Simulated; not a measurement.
## How the vibrations of TiCd change with volume

Level of theory: DFT LDA, scalar-relativistic, plane waves, PAW. Plane waves to 420 eV; Γ-centred k mesh 14×14×6; Fermi-Dirac smearing of 0.15 eV. No spin polarisation. Phonons by linear response, acoustic sum rule imposed.

The cell, relaxed at this level:
Space group P4/nmm:1 (No. 129). a = 2.829 Å, b = 2.829 Å, c = 8.754 Å, α = 90.00°, β = 90.00°, γ = 90.00°
```
atom site symmetry x y z
  Ti    2c       4mm  0.0000  0.5000  0.6114
  Cd    2c       4mm  0.0000  0.5000  0.1329
```

In a metal, frequencies depend on the k mesh and the smearing, soft modes most.

Cells at 0.98 and 1.02 times the equilibrium volume were relaxed in shape and atoms as far as symmetry leaves them free; γ = −d ln ν / d ln V, modes matched by rank.

Q: Give the optical frequencies at Γ (cm⁻¹) at the three volumes and the mode Grüneisen parameters.

A:
```csv
0.98 V,V,1.02 V,γ,degeneracy
71,67,63,2.91,2
111,107,103,1.90,2
135,128,121,2.64,1
168,161,154,2.13,1
180,176,172,1.14,2
282,274,267,1.41,1
```

Q: What pressures hold the two strained cells, and what bulk modulus follows?

A: 2.24 GPa at 0.98 V and -1.99 GPa at 1.02 V, so B = −dP/d ln V ≈ 106 GPa.

Wall times, where recorded: LDA fixed-volume relaxation (2 runs, 4 atoms), 30 to 31 s each; LDA cell relaxation (4 atoms), 31 s; LDA phonon run (3 runs), 99 s to 1.7 min each. They ran on one thread of AMD EPYC 9R45 (Zen 5). This isn't a like-for-like benchmark. The hosts were shared with other jobs. The program was a development build.
